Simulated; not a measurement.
Input file for the program:

Input:
```yaml
crystal:
  lattice:
    - [-2.091635992, 2.091635992, 4.9512262072]
    - [2.091635992, -2.091635992, 4.9512262072]
    - [2.091635992, 2.091635992, -4.9512262072]
  atoms:
    - { symbol: La, position: [0.0, 0.0, 0.0] }
    - { symbol: Ni, position: [0.25, 0.75, 0.5] }
    - { symbol: Ni, position: [0.75, 0.25, 0.5] }
    - { symbol: Ge, position: [0.6363256911, 0.6363256911, 0.0] }
    - { symbol: Ge, position: [0.3636743089, 0.3636743089, 0.0] }
kpoints:
  mp_grid: { grid: [14, 14, 14] }
  band_path:
    path:
      - [[0.0, 0.0, 0.0], [0.0, 0.0, 0.5], [0.25, 0.25, 0.25], [0.0, 0.5, 0.0], [0.0, 0.0, 0.0], [0.5, 0.5, -0.5], [0.2946155945, 0.7053844055, -0.2946155945]]  # Γ-X-P-N-Γ-M-S
      - [[-0.2946155945, 0.2946155945, 0.2946155945], [0.0, 0.0, 0.0]]  # S_0-Γ
      - [[0.0, 0.0, 0.5], [-0.089231189, 0.089231189, 0.5]]  # X-R
      - [[0.5, 0.5, -0.089231189], [0.5, 0.5, -0.5]]  # G-M
    npoints: 12
hamiltonian:
  xc: r2scan
  pseudopotentials: { kind: paw }
scf:
  n_extra_bands: 10
  convergence: { dr2_threshold: 0.0000000001 }
  occupations: { method: gaussian, width: 0.05 }
checkpoint: { write: metal.run }
output:
  forces: true
  stress: true
  eigenvalues: true
  cutoff_correction: 700 eV
  dos:
    e_range: [-15.0, 12.0]
    de: 0.05
    nscf_kmesh: { grid: [21, 21, 21] }
    projected: { site_lists: { cell: [Ge, La, Ni] } }
```

Output (shortened):

```
La: projections on atomic orbitals take those of the free atom [Kr 4d10] 4f0 5s2 5p6 5d1 6s2, of charge +0.00 (hamiltonian.pseudopotentials.projection_atoms) …
Pseudopotential: La, paw, valence charge 11
Pseudopotential: Ni, paw, valence charge 18
Pseudopotential: Ge, paw, valence charge 14
Functional definition: r2SCAN
Crystal: 5 atoms, lattice volume = 86.645 Å³
Basis set: ecut = 500 eV, 2211 PW (Γ), exchange–correlation on 180×180×180 points (64 copies of the dense FFT grid, shifted against one another)
Bands: 48, of which v1, the nominal top of the filled ones, is band 38 counted from 1 (37 counted from 0)
Symmetry: 16 space group operations
Space group: I4/mmm (ITA 139), of the structure as read, at distance tolerance 4.4e-5 Å
k-points: 244 of 2744
SCF iter   1: F=—  HF=-26564.503708 eV  |F-HF|=—  |Δ(HF+E_count)|=         —  Δρ=3.57e-2  dr2=1.13e0  dr2_τ=1.07e-1  ethr=1.77e-3  ⟨swp⟩=5.6  Hψ=40263  notcnv=0  defer=112
preconditioner: auto → Kerker (q_TF=auto, 2.663 Å⁻¹)
SCF iter   2: F=—  HF=-26564.717274 eV  |F-HF|=—  |Δ(HF+E_count)|=   2.14e-1  Δρ=4.55e-2  dr2=1.14e0  dr2_τ=8.19e-3  ethr=1.51e-3  ⟨swp⟩=2.8  Hψ=19349  notcnv=0  defer=825
SCF iter   3: F=—  HF=-26564.591038 eV  |F-HF|=—  |Δ(HF+E_count)|=   1.26e-1  Δρ=5.11e-3  dr2=6.04e-2  dr2_τ=2.20e-4  ethr=1.51e-3  ⟨swp⟩=2.1  Hψ=15302  notcnv=0  defer=825
SCF iter   4: F=—  HF=-26564.575457 eV  |F-HF|=—  |Δ(HF+E_count)|=   1.56e-2  Δρ=7.93e-3  dr2=3.50e-2  dr2_τ=3.53e-4  ethr=8.05e-5  ⟨swp⟩=2.9  Hψ=21540  notcnv=0  defer=775
SCF iter   5: F=—  HF=-26564.574559 eV  |F-HF|=—  |Δ(HF+E_count)|=   8.98e-4  Δρ=1.87e-3  dr2=3.27e-3  dr2_τ=1.61e-5  ethr=4.67e-5  ⟨swp⟩=2.0  Hψ=17061  notcnv=0  defer=775
SCF iter   6: F=—  HF=-26564.574197 eV  |F-HF|=—  |Δ(HF+E_count)|=   3.62e-4  Δρ=1.74e-3  dr2=2.19e-3  dr2_τ=8.49e-6  ethr=4.36e-6  ⟨swp⟩=2.0  Hψ=20285  notcnv=0  defer=775
SCF iter   7: F=—  HF=-26564.574122 eV  |F-HF|=—  |Δ(HF+E_count)|=   7.49e-5  Δρ=6.99e-4  dr2=3.59e-4  dr2_τ=1.77e-6  ethr=2.93e-6  ⟨swp⟩=1.2  Hψ=10992  notcnv=0  defer=775
SCF iter   8: F=—  HF=-26564.574101 eV  |F-HF|=—  |Δ(HF+E_count)|=   2.12e-5  Δρ=6.44e-5  dr2=4.12e-6  dr2_τ=3.18e-8  ethr=4.79e-7  ⟨swp⟩=2.0  Hψ=13257  notcnv=0  defer=775
SCF iter  13: F=-26564.574147 eV  HF=-26564.574147 eV  |F-HF|=7.28e-12  |Δ(HF+E_count)|=  5.09e-11  Δρ=1.29e-7  dr2=1.44e-11  dr2_τ=1.05e-13  ethr=1.00e-12  ⟨swp⟩=9.5  Hψ=54979  notcnv=0
SCF 1 converged in 13 iterations: F = -26564.574147 eV  dr2 = 1.44e-11
NSCF: frozen V_eff on 112 k-points
NSCF: frozen V_eff on 726 k-points
SCF converged after 13 iterations
Free energy (F): -26564.574147 eV
Harris-Foulkes:  -26564.574147 eV  (|F-HF|=7.28e-12)
Internal energy: -26564.569571 eV  (E = F + TS)
E sigma→0 (E₀):  -26564.571859 eV
Entropy (-TS):   -0.004576 eV (-0.915 meV/atom)
Estimated correction to a cutoff of 700 eV: -0.009182 eV
Fermi energy:    13.945090 eV
--- Per-component energies (eV) ---
  E_band       = -924.808925
  E_kinetic    = 985.768749
  E_local      = -14169.920596  (includes V_loc(G=0)·N_el)
  E_nonlocal   = 2221.969854
  E_hartree    = 6193.877455
  E_xc         = -430.031646
  E_vxc        = -533.324682  (∫ρ·V_xc dr)
  E_paw        = -12802.294550  (= ΣΔE_a)
  E_vpaw       = -1850.475565  (= ΣTr[D̂ρ^β])
  E_aug_tail   = 0.000489  (compensation charges beyond the density's cutoff)
  E_vtau       = 33.417580  (kinetic-family band-sum trace: ∫τ·v_τ [+ j·A + Jᵃ·Aᵃ] dr)
  E_ewald      = -8561.236171
  E_core_change = -2.703156  (= ΣΔE_core)
  E_smearing   = -0.004576  (= −TS)
  E_closure    =  0.000000  (closes the sum)
  Σ components = -26564.574147   (vs F -26564.574147, Δ=0.00e0)
  [band-id]    e_kinetic+e_local+e_nonlocal+2·e_hartree+e_vxc+e_vpaw+e_augmentation_tail+e_vtau = -924.809259   (vs E_band -924.808925, Δ=-3.34e-4)
--- Forces (eV/Å), atoms counted from 1 ---
  atom   1  La     0.00000000     0.00000000     0.00000000
  atom   2  Ni     0.00000000     0.00000000     0.00000000
  atom   3  Ni     0.00000000     0.00000000     0.00000000
  atom   4  Ge     0.00000000     0.00000000     0.00002114
  atom   5  Ge     0.00000000     0.00000000    -0.00002114
  max |Σ_I F_I| component: 2.78e-17 eV/Å
--- Stress (GPa, compression-positive) ---
       -0.000157       0.000000       0.000000
        0.000000      -0.000157       0.000000
        0.000000       0.000000       0.000457
  P = ⅓ Tr σ = 0.0000 GPa (0.000 kbar)
--- Band table (eV; the first three rows and the last of 244) ---
  k-point 0: bands = ["-92.6889", "-92.6869", "-51.6343", "-51.6313", "-51.6252", "-51.6252", "-51.6094", "-51.6094", "-19.4516", "-10.7992", "-10.7517", "-10.7517", "-10.7141", "-10.7141", "-10.6927", "-10.6915", "-10.6898", "-10.6785", "-10.6623", …
  k-point 1: bands = ["-92.6889", "-92.6869", "-51.6342", "-51.6314", "-51.6253", "-51.6244", "-51.6102", "-51.6093", "-19.4494", "-10.7993", "-10.7522", "-10.7519", "-10.7144", "-10.7139", "-10.6924", "-10.6910", "-10.6894", "-10.6785", "-10.6626", …
  k-point 2: bands = ["-92.6887", "-92.6870", "-51.6340", "-51.6316", "-51.6255", "-51.6220", "-51.6127", "-51.6091", "-19.4432", "-10.7995", "-10.7536", "-10.7524", "-10.7152", "-10.7131", "-10.6918", "-10.6898", "-10.6885", "-10.6783", "-10.6635", …
  k-point 243: bands = ["-92.6889", "-92.6868", "-51.6343", "-51.6313", "-51.6252", "-51.6252", "-51.6093", "-51.6093", "-19.4495", "-10.8040", "-10.7601", "-10.7601", "-10.7052", "-10.7052", "-10.6977", "-10.6865", "-10.6829", "-10.6726", "-10.6682", …
```

Cost: around 9 core-minutes (rough) on shared cores.

The workflow started from a Materials Project entry (that database holds measured and hypothetical structures alike); the Crystallography Open Database copy checked does not list it. Its standing as an ambient phase is unchecked. The cell was relaxed with r²SCAN under the symmetry of its start; its stability against distortions is not shown here. No spin polarisation was allowed. Spin–orbit coupling is left out wherever it is not named.

Potentials: the later of the program's two PAW sets.

The program is a plane-wave DFT code.
